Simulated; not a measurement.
**Mg3NiSe4 and its competing phases**

The calculation used DFT PBE, scalar-relativistic, plane waves, PAW. All cells share a 420 eV cutoff and Γ-centred k meshes spaced at most about 0.3 Å⁻¹ (about 0.25 or finer for metals, 2π included). Spin is collinear in cells that carry moments; the others ran without spin or lost their moments.

The zero of energy is the elements' standard structures at the same level; no fitted shifts are applied.

Temperature and zero-point effects are left out. No Hubbard U is applied to the 3d shell of Ni. The reference form of Se is held partly by dispersion forces, which this level lacks. Another magnetic order may lie lower.

The competitors are the elements and 8 reference phases of this chemical system (from databases or known types, among them MgSe, MgSe2, Ni3Se2, Ni3Se4, NiSe, NiSe2), relaxed at the same level; some compounds that the Crystallography Open Database lists aren't among them, so the margin is a lower bound.

The candidate was reached from: Mg and Ni ordered on rock salt sites.

```cif
data_structure
_symmetry_space_group_name_H-M 'Cmmm'
_symmetry_Int_Tables_number 65
_cell_length_a 7.6528
_cell_length_b 10.8255
_cell_length_c 3.8247
_cell_angle_alpha 90.000
_cell_angle_beta 90.000
_cell_angle_gamma 90.000
_cell_volume 316.86
loop_
_atom_site_label
_atom_site_type_symbol
_atom_site_symmetry_multiplicity
_atom_site_Wyckoff_symbol
_atom_site_fract_x
_atom_site_fract_y
_atom_site_fract_z
_atom_site_occupancy
Mg1 Mg 4 e 0.25000 0.25000 0.00000 1
Mg2 Mg 2 c 0.50000 0.00000 0.50000 1
Ni1 Ni 2 d 0.00000 0.00000 0.50000 1
Se1 Se 4 g 0.76784 0.00000 0.00000 1
Se2 Se 4 j 0.50000 0.74490 0.50000 1
```

Question: Is it stable, and against what?

Answer: Not stable. Its formation energy is -0.877 eV/atom. The lowest competing mixture at this composition is this:

| phase | space group | source | share of atoms | ΔE_f (eV/atom) |
| --- | --- | --- | --- | --- |
| MgSe | P6_3mc (No. 186) | Materials Project | 0.7500 | -1.261 |
| Ni3Se2 | R32 (No. 155) | COD | 0.1042 | -0.263 |
| Ni3Se4 | Fd-3m (No. 227) | Materials Project | 0.1458 | -0.307 |

The mixture lies at -1.018 eV/atom, and the candidate lies at least 141 meV/atom above it. The candidate matches no cell in the subsets of the Crystallography Open Database and the Materials Project at hand. Whether it is a true minimum wasn't tested by phonons. It carries parallel moments up to 1.2 μB.
